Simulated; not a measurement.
NbGa$_{3}$ (I4/mmm), relaxed with r²SCAN (plane waves, PAW): a = b = 3.7909 Å, c = 8.7216 Å, α = β = γ = 90.00°.

```
Property        Value
--------------  -----
ΔH_f (eV/atom)  -0.35
```

**Question.** The same phase is relaxed and computed with PBE in the same code. What are the cell and these values now?

**Answer.** a = b = 3.8247 Å, c = 8.8014 Å, α = β = γ = 90.00°.

- ΔH_f (eV/atom) = -0.30

Standing as an ambient phase not checked: NbGa3, I4/mmm (Nb on 2a, Ga on 2b, Ga on 4d). All cells were relaxed under the symmetry of their starts (and spin orders); stability against distortions was not tested throughout. Rows with no word on spin ran without spin polarisation. Spin–orbit coupling is left out wherever it is not named.

Potentials: the later of the program's two PAW sets.

The program is a plane-wave DFT code.

Formation energies count from the lowest solids of the elements computed at the same level, not from gases.
